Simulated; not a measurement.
Input:

PbS (zinc blende, space group No. 216), a = b = c = 6.6090 Å, α = β = γ = 90.00°; the cell used has 2 atoms.

This is the HSE06-relaxed structure.

All from HSE06 in a plane-wave PAW code, unless another level is named. Give the band gap.

1.30 eV (indirect).

Next, the smallest direct gap on the standard path?

1.82 eV.

What about the conduction-band minimum?

at X (3 equivalent valleys).

Space group F-43m (zinc blende). A made-up cell: these elements were put on the sites of a structure type; neither database checked (COD, Materials Project) lists it. It is not the phase usual at ambient conditions (space group No. 225). The HSE06 relaxation kept the symmetry of its start; whether a distortion lowers the energy is not shown. The hybrid was solved on a coarse mesh, the path and, where they were found, the r²SCAN edge points; its band edges are the extreme levels among these. Scalar-relativistic: spin–orbit coupling is off unless named, which matters more the heavier the elements.

Potentials: the later of the program's two PAW sets.
